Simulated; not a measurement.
GaBi (zinc blende, F-43m) at seven volumes, the unnamed program at the PBEsol level (PAW), scaled uniformly. One row is withheld.

```tsv
V (Å³/atom)	P (GPa)
28.889	4.92
29.842	2.99
30.794	1.37
31.747	0.00
32.699	-1.15
33.651	-2.13
34.604	?
```

**Question.** Fit the shown pressures and predict the withheld one.

**Answer.** P = (3/2)B₀(x^(7/2) − x^(5/2))[1 + (3/4)(B′ − 4)(x − 1)] with x = (V₀/V)^(2/3). Least squares on the six rows gives V₀ = 31.748 Å³/atom, B₀ = 41.8 GPa, B′ = 4.65. At V = 34.604, x = 0.9442 and P = -2.95 GPa. The run itself gave -2.95 GPa.

The workflow started from a Materials Project entry (that database holds measured and hypothetical structures alike); the Crystallography Open Database copy checked does not list it. Bulk zinc-blende GaBi is a hypothetical compound, the end member of Ga(As,Bi) alloys. Whether it is the stable phase at ambient conditions was not checked. The cell was relaxed with PBEsol under the symmetry of its start; its stability against distortions is not shown here. Spin–orbit coupling is left out wherever it is not named.

Potentials: the later of the program's two PAW sets.
